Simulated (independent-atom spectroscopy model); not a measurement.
X-ray reflectivity of C / Si / GaAs

Simulated: specular X-ray reflectivity by Parratt recursion with Névot-Croce roughness and Henke factors; no beam divergence or background; θ is the grazing angle of incidence, not 2θ. Photon energy 10000 eV; layers from the top.

```
layer  density (g/cm³)  thickness (nm)  roughness of its top (nm)
    C             2.12            15.9                       0.54
   Si             2.01            2.25                       0.33
 GaAs             5.32       substrate                       0.75
```

```
θ (°)  log₁₀ R
 0.09     0.00
 0.13     0.00
 0.17    -0.01
 0.21    -0.06
 0.25    -0.41
 0.29    -1.22
 0.33    -2.57
 0.37    -2.26
 0.41    -2.03
 0.45    -2.29
 0.49    -3.08
 0.53    -3.88
 0.57    -2.96
 0.61    -2.89
 0.65    -3.24
 0.69    -4.38
 0.73    -4.12
 0.77    -3.56
 0.81    -3.58
 0.85    -4.00
 0.89    -5.55
 0.93    -4.53
 0.97    -4.12
 1.01    -4.19
 1.05    -4.67
 1.09    -6.06
 1.13    -4.98
 1.17    -4.67
 1.21    -4.79
 1.25    -5.29
 1.29    -6.10
 1.33    -5.44
 1.37    -5.23
 1.41    -5.38
 1.45    -5.86
 1.49    -6.25
 1.53    -5.90
 1.57    -5.79
 1.61    -5.98
 1.65    -6.38
 1.69    -6.50
 1.73    -6.33
 1.77    -6.34
 1.81    -6.59
 1.85    -6.88
 1.89    -6.84
 1.93    -6.75
 1.97    -6.86
 2.01    -7.17
 2.05    -7.41
```

The reflectivity stays below one half from 0.25° on. Away from its ends the grid shows 9 minima deeper than 0.02 in log₁₀ R, and log₁₀ R is -7.4 at 2.05°.
